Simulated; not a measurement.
Input:

Input:
```yaml
crystal:
  lattice:
    - [3.369206073, 0.0, 0.0]
    - [-1.6846030365, 2.9178180498, 0.0]
    - [0.0, 0.0, 37.0]
  periodic: [true, true, false]
  atoms:
    - { symbol: F, position: [0.3333333333, 0.6666666667, 0.4307081844] }
    - { symbol: Zr, position: [0.6666666667, 0.3333333333, 0.4667293726] }
    - { symbol: C, position: [0.0, 0.0, 0.5] }
    - { symbol: Zr, position: [0.3333333333, 0.6666666667, 0.5332706274] }
    - { symbol: F, position: [0.6666666667, 0.3333333333, 0.5692918156] }
kpoints:
  mp_grid: { grid: [24, 24, 1] }
basis: { xc_grid: 2 }
hamiltonian:
  xc: pbe
  pseudopotentials: { kind: paw }
scf:
  occupations: { method: gaussian, width: 0.05 }
relax:
  f_tol: 0.005
  max_steps: 150
output:
  eigenvalues: true
  stress: true
  write_potential: true
  volumetric_format: []
```

Output (shortened):

```
WARN output.stress: scf.convergence.dr2_threshold = 2.5e-8 eV (the default of a walk held to its f_tol) is looser than the 5e-10 eV advised for a printed …
Pseudopotential: F, paw, valence charge 7
Pseudopotential: Zr, paw, valence charge 12
Pseudopotential: C, paw, valence charge 4
Functional definition: PBE
Crystal: 5 atoms, lattice volume = 363.737 Å³
Basis set: ecut = 420 eV, 7155 PW (Γ), exchange–correlation on 48×48×500 points (8 copies of the dense FFT grid, shifted against one another)
Bands: 26, of which v1, the nominal top of the filled ones, is band 21 counted from 1 (20 counted from 0)
Symmetry: 12 space group operations
Space group: P-3m1 (ITA 164), of the structure as read, at distance tolerance 7.1e-5 Å
k-points: 61 of 576
SCF iter   1: F=—  HF=-10241.026189 eV  |F-HF|=—  |Δ(HF+E_count)|=         —  Δρ=2.83e-3  dr2=2.68e-2  ethr=1.77e-3  ⟨swp⟩=10.7  Hψ=10592  notcnv=0
preconditioner: auto → LDOS
SCF iter   2: F=—  HF=-10241.026316 eV  |F-HF|=—  |Δ(HF+E_count)|=   1.27e-4  Δρ=3.03e-3  dr2=2.22e-2  ethr=6.39e-5  ⟨swp⟩=4.0  Hψ=4891  notcnv=0  defer=46
SCF iter   3: F=—  HF=-10241.020905 eV  |F-HF|=—  |Δ(HF+E_count)|=   5.41e-3  Δρ=4.49e-4  dr2=7.30e-4  ethr=5.28e-5  ⟨swp⟩=2.2  Hψ=2695  notcnv=0  defer=46
SCF iter   4: F=—  HF=-10241.020798 eV  |F-HF|=—  |Δ(HF+E_count)|=   1.07e-4  Δρ=1.15e-4  dr2=5.10e-5  ethr=1.74e-6  ⟨swp⟩=4.2  Hψ=3598  notcnv=0  defer=46
SCF iter   5: F=—  HF=-10241.020564 eV  |F-HF|=—  |Δ(HF+E_count)|=   2.35e-4  Δρ=5.09e-5  dr2=7.94e-6  ethr=1.22e-7  ⟨swp⟩=2.7  Hψ=2915  notcnv=0  defer=46
iter 6 did not close the SCF: its close was put off until two iterations running show no level that it waits for move by more than its bar …
SCF iter   6: F=-10241.020569 eV  HF=-10241.020568 eV  |F-HF|=1.07e-6  |Δ(HF+E_count)|=   4.06e-6  Δρ=1.22e-5  dr2=5.69e-7  ethr=1.49e-9  ⟨swp⟩=22.1  Hψ=20960  notcnv=0
iter 7 did not close the SCF: its close was put off until two iterations running show no level that it waits for move by more than its bar …
SCF iter   7: F=-10241.020569 eV  HF=-10241.020569 eV  |F-HF|=3.93e-8  |Δ(HF+E_count)|=   1.11e-6  Δρ=3.99e-6  dr2=1.19e-7  ethr=1.35e-9  ⟨swp⟩=12.9  Hψ=16417  notcnv=0
SCF iter   8: F=-10241.020569 eV  HF=-10241.020569 eV  |F-HF|=5.21e-8  |Δ(HF+E_count)|=   5.16e-8  Δρ=1.05e-6  dr2=3.11e-9  ethr=2.83e-10  ⟨swp⟩=12.2  Hψ=15804  notcnv=0
SCF 1 converged in 8 iterations: F = -10241.020569 eV  dr2 = 3.11e-9
relax step   1: F+E_penalty+E_count = -10241.02056885 eV  Δ(F+E_penalty+E_count) = +0.000e0 eV  max|allowed force component| = 2.236e-1 eV/Å  Δτ_max = 0.0000 Å  (8 SCF iters, dr2 threshold 6.25e-7 eV, accepted)
Crystal: 5 atoms, lattice volume = 363.737 Å³
iter 1 solved again at ethr=2.08e-4 eV; its pass at ethr=3.10e-3 eV (dr2=8.75e-2 eV) is discarded
SCF iter   1: F=—  HF=-10240.999529 eV  |F-HF|=—  |Δ(HF+E_count)|=         —  Δρ=4.72e-3  dr2=8.69e-2  ethr=2.08e-4  ⟨swp⟩=2.8  Hψ=7291  notcnv=0  defer=47
preconditioner: auto → LDOS
SCF iter   2: F=—  HF=-10241.009672 eV  |F-HF|=—  |Δ(HF+E_count)|=   1.01e-2  Δρ=4.73e-3  dr2=1.28e-1  ethr=2.07e-4  ⟨swp⟩=5.0  Hψ=4082  notcnv=0  defer=48
SCF iter   3: F=—  HF=-10240.980218 eV  |F-HF|=—  |Δ(HF+E_count)|=   2.95e-2  Δρ=8.03e-4  dr2=2.86e-3  ethr=2.07e-4  ⟨swp⟩=3.1  Hψ=3413  notcnv=0  defer=47
SCF iter   4: F=—  HF=-10240.979394 eV  |F-HF|=—  |Δ(HF+E_count)|=   8.24e-4  Δρ=1.68e-4  dr2=7.21e-5  ethr=6.80e-6  ⟨swp⟩=3.1  Hψ=2916  notcnv=0  defer=47
SCF iter   5: F=—  HF=-10240.979448 eV  |F-HF|=—  |Δ(HF+E_count)|=   5.41e-5  Δρ=1.04e-4  dr2=2.64e-5  ethr=1.72e-7  ⟨swp⟩=3.5  Hψ=3628  notcnv=0  defer=47
iter 6 did not close the SCF: its close was put off until two iterations running show no level that it waits for move by more than its bar …
SCF iter   6: F=-10240.979448 eV  HF=-10240.979446 eV  |F-HF|=1.32e-6  |Δ(HF+E_count)|=   1.75e-6  Δρ=2.20e-5  dr2=1.82e-6  ethr=7.44e-9  ⟨swp⟩=24.7  Hψ=22657  notcnv=0
SCF iter   7: F=-10240.979448 eV  HF=-10240.979448 eV  |F-HF|=1.17e-7  |Δ(HF+E_count)|=   1.92e-6  Δρ=9.05e-6  dr2=2.29e-7  ethr=4.33e-9  ⟨swp⟩=14.4  Hψ=17082  notcnv=0
SCF 2 converged in 7 iterations: F = -10240.979448 eV  dr2 = 2.29e-7
relax step   2: F+E_penalty+E_count = -10240.97944822 eV  Δ(F+E_penalty+E_count) = +4.112e-2 eV  max|allowed force component| = 9.661e-1 eV/Å  Δτ_max = 0.1000 Å  (7 SCF iters, dr2 threshold 3.12e-6 eV, rejected (line search))
Crystal: 5 atoms, lattice volume = 363.737 Å³
SCF iter   1: F=—  HF=-10241.042919 eV  |F-HF|=—  |Δ(HF+E_count)|=         —  Δρ=3.18e-3  dr2=4.10e-2  ethr=8.74e-4  ⟨swp⟩=4.7  Hψ=4292  notcnv=0  defer=47
preconditioner: auto → LDOS
SCF iter   2: F=—  HF=-10241.038838 eV  |F-HF|=—  |Δ(HF+E_count)|=   4.08e-3  Δρ=2.39e-3  dr2=2.90e-2  ethr=9.77e-5  ⟨swp⟩=3.7  Hψ=4276  notcnv=0  defer=47
SCF iter   3: F=—  HF=-10241.032716 eV  |F-HF|=—  |Δ(HF+E_count)|=   6.12e-3  Δρ=5.22e-4  dr2=1.17e-3  ethr=6.89e-5  ⟨swp⟩=2.5  Hψ=2602  notcnv=0  defer=47
SCF iter   4: F=—  HF=-10241.032518 eV  |F-HF|=—  |Δ(HF+E_count)|=   1.98e-4  Δρ=9.53e-5  dr2=2.71e-5  ethr=2.78e-6  ⟨swp⟩=3.3  Hψ=3010  notcnv=0  defer=47
SCF iter   5: F=—  HF=-10241.032476 eV  |F-HF|=—  |Δ(HF+E_count)|=   4.18e-5  Δρ=4.05e-5  dr2=4.06e-6  ethr=6.45e-8  ⟨swp⟩=3.5  Hψ=3772  notcnv=0  defer=47
SCF iter   6: F=—  HF=-10241.032478 eV  |F-HF|=—  |Δ(HF+E_count)|=   1.92e-6  Δρ=1.32e-5  dr2=5.46e-7  ethr=9.66e-9  ⟨swp⟩=3.4  Hψ=3685  notcnv=0  defer=47
iter 7 did not close the SCF: its close was put off until two iterations running show no level that it waits for move by more than its bar …
SCF iter   7: F=-10241.032479 eV  HF=-10241.032479 eV  |F-HF|=6.83e-8  |Δ(HF+E_count)|=   4.46e-7  Δρ=4.62e-6  dr2=6.05e-8  ethr=2.38e-10  ⟨swp⟩=24.2  Hψ=18892  notcnv=0
iter 8 did not close the SCF: its close was put off until two iterations running show no level that it waits for move by more than its bar …
SCF iter   8: F=-10241.032479 eV  HF=-10241.032479 eV  |F-HF|=5.27e-8  |Δ(HF+E_count)|=   3.91e-8  Δρ=1.20e-6  dr2=3.33e-9  ethr=1.44e-10  ⟨swp⟩=11.2  Hψ=14575  notcnv=0
SCF iter   9: F=-10241.032479 eV  HF=-10241.032479 eV  |F-HF|=8.97e-9  |Δ(HF+E_count)|=   4.52e-8  Δρ=2.94e-7  dr2=2.72e-10  ethr=7.94e-12  ⟨swp⟩=10.7  Hψ=13732  notcnv=0
SCF 3 converged in 9 iterations: F = -10241.032479 eV  dr2 = 2.72e-10
relax step   3: F+E_penalty+E_count = -10241.03247885 eV  Δ(F+E_penalty+E_count) = -1.191e-2 eV  max|allowed force component| = 8.631e-3 eV/Å  Δτ_max = 0.0379 Å  (9 SCF iters, accepted)
Crystal: 5 atoms, lattice volume = 363.737 Å³
SCF iter   1: F=—  HF=-10241.032556 eV  |F-HF|=—  |Δ(HF+E_count)|=         —  Δρ=4.71e-5  dr2=1.15e-5  ethr=2.79e-7  ⟨swp⟩=2.0  Hψ=3181  notcnv=0
preconditioner: auto → LDOS
SCF iter   2: F=—  HF=-10241.032490 eV  |F-HF|=—  |Δ(HF+E_count)|=   6.62e-5  Δρ=3.44e-5  dr2=5.37e-6  ethr=2.74e-8  ⟨swp⟩=3.8  Hψ=3874  notcnv=0
SCF iter   3: F=—  HF=-10241.032490 eV  |F-HF|=—  |Δ(HF+E_count)|=   5.77e-7  Δρ=9.65e-6  dr2=3.34e-7  ethr=1.28e-8  ⟨swp⟩=2.8  Hψ=2740  notcnv=0
SCF iter   4: F=-10241.032490 eV  HF=-10241.032490 eV  |F-HF|=6.20e-8  |Δ(HF+E_count)|=   8.89e-9  Δρ=1.68e-6  dr2=7.49e-9  ethr=5.95e-11  ⟨swp⟩=16.2  Hψ=18483  notcnv=0
SCF 4 converged in 4 iterations: F = -10241.032490 eV  dr2 = 7.49e-9
relax step   4: F+E_penalty+E_count = -10241.03248968 eV  Δ(F+E_penalty+E_count) = -1.083e-5 eV  max|allowed force component| = 1.250e-3 eV/Å  Δτ_max = 0.0012 Å  (4 SCF iters, accepted)
WARN: The output density's exchange-correlation potential varies sharply where the density is thin …
the relaxation is at rest under the 12 symmetry operations that the run kept from its start: a minimum is not shown …
SCF converged after 4 iterations
Stability not checked: this state was not tested for a lower state beside it, because too few of the mixer's solves of this state at the end of the SCF gave a …
Free energy (F): -10241.032490 eV
Harris-Foulkes:  -10241.032490 eV  (|F-HF|=6.20e-8)
Internal energy: -10241.030415 eV  (E = F + TS)
E sigma→0 (E₀):  -10241.031452 eV
Entropy (-TS):   -0.002075 eV (-0.415 meV/atom)
Fermi energy:    -3.927523 eV
--- Per-component energies (eV) ---
  E_band       = -924.053291
  E_kinetic    = 1168.731197
  E_local      = -119301.799317  (includes V_loc(G=0)·N_el)
  E_nonlocal   = 330.683881
  E_hartree    = 58912.126113
  E_xc         = -533.077915
  E_vxc        = -648.744237  (∫ρ·V_xc dr)
  E_paw        = -6406.593956  (= ΣΔE_a)
  E_vpaw       = -297.173457  (= ΣTr[D̂ρ^β])
  E_aug_tail   = 0.004158  (compensation charges beyond the density's cutoff)
  E_ewald      = 55588.895425
  E_smearing   = -0.002075  (= −TS)
  E_closure    =  0.000000  (closes the sum)
  Σ components = -10241.032490   (vs F -10241.032490, Δ=0.00e0)
  [band-id]    e_kinetic+e_local+e_nonlocal+2·e_hartree+e_vxc+e_vpaw+e_augmentation_tail = -924.045550   (vs E_band -924.053291, Δ=7.74e-3)
--- Forces (eV/Å), atoms counted from 1 ---
  atom   1  F      0.00000000     0.00000000     0.00052081
  atom   2  Zr     0.00000000     0.00000000    -0.00124960
  atom   3  C      0.00000000     0.00000000     0.00000000
  atom   4  Zr     0.00000000     0.00000000     0.00124960
  atom   5  F      0.00000000     0.00000000    -0.00052081
  max |Σ_I F_I| component: 2.31e-18 eV/Å
--- 2D stress c σ (N/m, compression-positive) ---
       -4.259694       0.000000       0.000000
        0.000000      -4.259694       0.000000
        0.000000       0.000000       0.000000
  P = ½ c Tr σ = -4.2597 N/m
--- Band table (eV; the first three rows and the last of 61) ---
  k-point 0: bands = ["-53.5351", "-53.4305", "-32.1654", "-31.6103", "-31.3330", "-31.3330", "-31.2399", "-31.2399", "-28.9762", "-28.8723", "-14.9359", "-11.4103", "-10.8751", "-10.8751", "-10.7465", "-10.7465", "-10.6540", "-8.0331", "-7.0168", "-7.0168", …
  k-point 1: bands = ["-53.5337", "-53.4299", "-32.1592", "-31.6190", "-31.3368", "-31.3352", "-31.2556", "-31.2405", "-28.9705", "-28.8716", "-14.9252", "-11.3917", "-10.9134", "-10.8721", "-10.7646", "-10.7468", "-10.6183", "-8.0156", "-7.0635", "-7.0217", …
  k-point 2: bands = ["-53.5296", "-53.4282", "-32.1409", "-31.6454", "-31.3476", "-31.3426", "-31.2985", "-31.2427", "-28.9547", "-28.8698", "-14.8943", "-11.3387", "-10.9816", "-10.8639", "-10.8153", "-10.7479", "-10.5595", "-7.9665", "-7.1896", "-7.0345", …
  k-point 60: bands = ["-53.4168", "-53.4168", "-32.0016", "-32.0016", "-31.8353", "-31.5446", "-31.4723", "-31.4723", "-28.8234", "-28.8234", "-14.2811", "-11.2510", "-11.2427", "-10.9738", "-10.9738", "-10.6787", "-10.6787", "-7.9053", "-7.9053", "-7.1674", …
--- Relaxed structure (4 steps of the walk, 3 accepted, 0 SCFs on fresh bases) ---
  F+E_penalty+E_count = -10241.03248968 eV   max|allowed force component| = 1.250e-3 eV/Å
  cell:  # Å, volume = 363.7370 Å³
    - [3.369206072998379, 0.0, 0.0]
    - [-1.6846030364991895, 2.917818049801404, 0.0]
    - [0.0, 0.0, 37.0]
  atoms:
    - { symbol: F, position: [0.33333333333333337, 0.6666666666666667, 0.43176609229177465] }
    - { symbol: Zr, position: [0.6666666666666667, 0.33333333333333337, 0.4672074575646073] }
    - { symbol: C, position: [0.0, 0.0, 0.5000000000000001] }
    - { symbol: Zr, position: [0.33333333333333337, 0.6666666666666667, 0.5327925424353929] }
    - { symbol: F, position: [0.6666666666666667, 0.33333333333333337, 0.5682339077082255] }
```

Cost: very roughly 4 core-minutes on shared cores.

This run is a variant of the relaxed cell: strain +2 % along x, +2 % along y, atoms relaxed.

The layer was typed in or built on a layer type; whether it exists free-standing was not checked. The strained cell keeps its size and symmetry.

Potentials: the later of the program's two PAW sets.

The program is a plane-wave DFT code.
